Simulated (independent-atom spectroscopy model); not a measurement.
## X-ray reflectivity of SiO₂ / Al / SrTiO₃

Model calculation of the specular X-ray reflectivity by Parratt recursion with Névot-Croce roughness and Henke factors; no beam divergence or background; θ is the grazing angle of incidence, not 2θ. Photon energy 8047.8 eV; layers from the top.

```
 layer  density (g/cm³)  thickness (nm)  roughness of its top (nm)
  SiO₂             1.87            3.32                       0.27
    Al             2.52            23.6                       0.64
SrTiO₃             5.12       substrate                       0.24
```

```
θ (°)  log₁₀ R
 0.09    -0.01
 0.13    -0.01
 0.17    -0.02
 0.21    -0.03
 0.25    -0.20
 0.29    -0.15
 0.33    -1.07
 0.37    -1.43
 0.41    -1.45
 0.45    -2.15
 0.49    -2.77
 0.53    -2.21
 0.57    -2.40
 0.61    -3.31
 0.65    -3.02
 0.69    -2.74
 0.73    -3.07
 0.77    -4.10
 0.81    -3.27
 0.85    -3.10
 0.89    -3.53
 0.93    -4.72
 0.97    -3.52
 1.01    -3.36
 1.05    -3.80
 1.09    -5.46
 1.13    -3.79
 1.17    -3.60
 1.21    -3.98
 1.25    -6.79
 1.29    -4.09
 1.33    -3.84
 1.37    -4.15
 1.41    -6.04
 1.45    -4.43
 1.49    -4.09
 1.53    -4.34
 1.57    -5.72
 1.61    -4.75
 1.65    -4.35
```

The reflectivity stays below one half from 0.33° on. Away from its ends the grid shows 9 minima deeper than 0.02 in log₁₀ R, and log₁₀ R is -4.3 at 1.65°.
